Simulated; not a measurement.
**Property card for two-dimensional BiGaSe3**

BiGaSe3:
```xyz
5
Lattice="3.9991 0.0000 0.0000 -1.9995 3.4633 0.0000 0.0000 0.0000 40.0000" Properties=species:S:1:pos:R:3 pbc="T T F"
Se     1.9995     1.1544    16.5570
Ga     0.0000     0.0000    17.5837
Se     0.0000     0.0000    19.8977
Bi     0.0000     2.3089    21.8120
Se     1.9995     1.1544    23.4430
```
Free-standing layer in the xy plane with vacuum along z and no interaction between images.

Method: plane-wave PAW r²SCAN+D4. Lattice and atoms are relaxed at this level; other levels are named.

Structure:

```json
{
 "In-plane lattice": "a = 3.999 Å",
 "distance_between_the_outermost_nuclei": "6.89 Å"
}
```

Electronic structure:

```json
{
 "band_gap": "0.68 eV (indirect)",
 "valence_band_maximum": "on the K–Γ line, 69 % of the way from K",
 "conduction_band_minimum": "at Γ",
 "Ionisation potential (Kohn–Sham)": "6.09 from the upper, 5.24 eV from the lower vacuum level",
 "Electron affinity (Kohn–Sham)": "5.41 from the upper, 4.56 eV from the lower vacuum level",
 "Electron effective mass, in the valley at Γ": "0.15 mₑ",
 "Hole effective mass, in the valley on the K–Γ line, 69 % of the way from K": "0.78 along x, 1.0 along y (mₑ), for the valley at fractional k = (−0.104, 0.208, 0), whose principal axes are not x and y",
 "Hole effective mass with spin–orbit coupling, in the valley close to the K–Γ line, about 71 % of the way from K": "0.85 along x, 1.1 along y (mₑ), for the valley at fractional k = (−0.099, 0.193, 0), whose principal axes are not x and y",
 "step_of_the_vacuum_level_across_the_layer": "0.85 eV",
 "Gap with spin–orbit coupling": "0.64 eV",
 "HSE06 gap on the r²SCAN+D4 cell": "1.00 eV"
}
```

Space group P3m1 (polar In2Se3 (zinc-blende-like, planes Se-Ga-Se-Bi-Se)-type). The layer was typed in or built on a layer type; whether it exists free-standing was not checked. The r²SCAN+D4 relaxation kept the symmetry of its start; its stability against distortions is not shown here. Spin–orbit coupling is left out wherever it is not named.

Potentials: the later of the program's two PAW sets.
